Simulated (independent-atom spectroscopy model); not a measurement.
**X-ray reflectivity of CuO / SiO₂**

Simulated: specular X-ray reflectivity by Parratt recursion with Névot-Croce roughness and Henke factors; no beam divergence or background; θ is the grazing angle of incidence, not 2θ. Photon energy 8047.8 eV; layers from the top.

```csv
layer,density (g/cm³),thickness (nm),roughness of its top (nm)
CuO,5.83,26.5,0.43
SiO₂,2.2,substrate,0.37
```

```tsv
θ (°)	log₁₀ R
0.09	0.00
0.13	-0.01
0.17	-0.01
0.21	-0.01
0.25	-0.02
0.29	-0.03
0.33	-0.13
0.37	-1.58
0.41	-0.84
0.45	-1.62
0.49	-1.75
0.53	-1.48
0.57	-2.03
0.61	-2.66
0.65	-2.00
0.69	-2.14
0.73	-3.02
0.77	-2.76
0.81	-2.41
0.85	-2.67
0.89	-3.68
0.93	-3.03
0.97	-2.78
1.01	-3.09
1.05	-4.11
1.09	-3.33
1.13	-3.10
1.17	-3.43
1.21	-4.45
1.25	-3.63
1.29	-3.40
1.33	-3.71
1.37	-4.76
1.41	-3.93
1.45	-3.67
1.49	-3.96
1.53	-5.02
1.57	-4.24
1.61	-3.94
1.65	-4.18
```

The reflectivity stays below one half from 0.37° on. Away from its ends the grid shows 9 minima deeper than 0.02 in log₁₀ R, and log₁₀ R is -4.2 at 1.65°.
